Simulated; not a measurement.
**wurtzite-structured PaS**

The computed numbers are results of PBEsol, scalar-relativistic (collinear spin) in a plane-wave PAW code at 420 eV, Γ-centred 10×10×4 mesh, 0.05 eV Gaussian smearing. The datasets are the program's generated set soft_2.

```cif
data_structure
_symmetry_space_group_name_H-M 'P 1'
_symmetry_Int_Tables_number 1
_cell_length_a 3.6228
_cell_length_b 3.6228
_cell_length_c 8.8365
_cell_angle_alpha 90.000
_cell_angle_beta 90.000
_cell_angle_gamma 120.000
_cell_volume 100.44
loop_
_atom_site_label
_atom_site_type_symbol
_atom_site_fract_x
_atom_site_fract_y
_atom_site_fract_z
_atom_site_occupancy
Pa1 Pa 0.66667 0.33333 0.96384 1
Pa2 Pa 0.33333 0.66667 0.46384 1
S1 S 0.66667 0.33333 0.66136 1
S2 S 0.33333 0.66667 0.16136 1
```

This is a trial structure: such lanthanide and actinide compounds mostly take the rock-salt structure.

Magnetic state: non-magnetic, site spin moments none.

At this volume the pressure is -4.4 GPa, so the search was stopped short, and this level's equilibrium lies at a smaller volume.

Path: Γ–M–K–Γ–A–L–H–A | L–M | H–K, with Γ = (0.000, 0.000, 0.000), M = (0.500, 0.000, 0.000), K = (0.333, 0.333, 0.000), A = (0.000, 0.000, 0.500), L = (0.500, 0.000, 0.500), H = (0.333, 0.333, 0.500) in reciprocal vectors of the calculation's cell.

Is it a metal or an insulator, and if it has a gap, where are the band edges on this path?

A metal: bands cross the Fermi level.

Levels between -6 and 6 eV from the Fermi level at the path's named points (both spins alike):
```tsv
point	below E_F (eV)	above E_F (eV)
Γ	-5.85 -4.81 -3.21 -3.21 -2.94 -2.94 -1.50 -1.44 -0.24 0.00	0.62 0.62 0.74 0.80 0.80 0.90 0.90 1.06 1.06 1.19 1.53 1.53 1.58 1.58 2.86 2.86 3.23 3.23 4.96 5.26 5.66 5.66
M	-5.72 -5.58 -4.16 -3.66 -3.62 -2.96 -1.70 -0.54	0.05 0.15 0.40 0.42 0.44 0.45 0.88 0.96 0.99 1.03 1.04 1.17 1.54 1.57 1.93 2.48 3.20 4.64
K	-5.30 -5.00 -5.00 -4.29 -3.17 -3.17 -0.05 -0.01 -0.01	0.16 0.17 0.19 0.19 0.67 0.78 0.78 1.03 1.08 1.08 1.21 1.21 1.43 1.91 1.91 3.07 4.71 4.71 5.82
A	-5.29 -5.29 -3.08 -3.08 -3.08 -3.08 -1.28 -1.28 -0.08 -0.08	0.72 0.72 0.72 0.72 0.84 0.84 0.91 0.91 0.91 0.91 1.53 1.53 2.06 2.06 2.06 2.06 4.45 4.45 4.54 4.54 4.54 4.54
L	-5.29 -5.29 -4.39 -4.39 -3.31 -3.31 -1.11 -1.11	0.07 0.07 0.41 0.41 0.46 0.46 0.98 0.98 0.98 0.98 1.19 1.19 1.23 1.23 2.67 2.67 4.71 4.71 4.97 4.97
H	-4.86 -4.86 -4.59 -4.59 -3.68 -3.68	0.00 0.00 0.08 0.08 0.14 0.14 0.61 0.61 0.93 0.93 1.03 1.03 1.14 1.14 1.26 1.26 1.75 1.75 3.96 3.96 4.88 4.88
```

No spin–orbit coupling, a notable omission for heavy elements. The run wasn't fully tested for a lower electronic state. The starting moments died out; a magnetic state reached from other starts isn't excluded.

The run behind this (4 atoms in its input, 3 SCF iterations) took 38 s (wall time) on 4 threads (processor not recorded). The program was a development build.
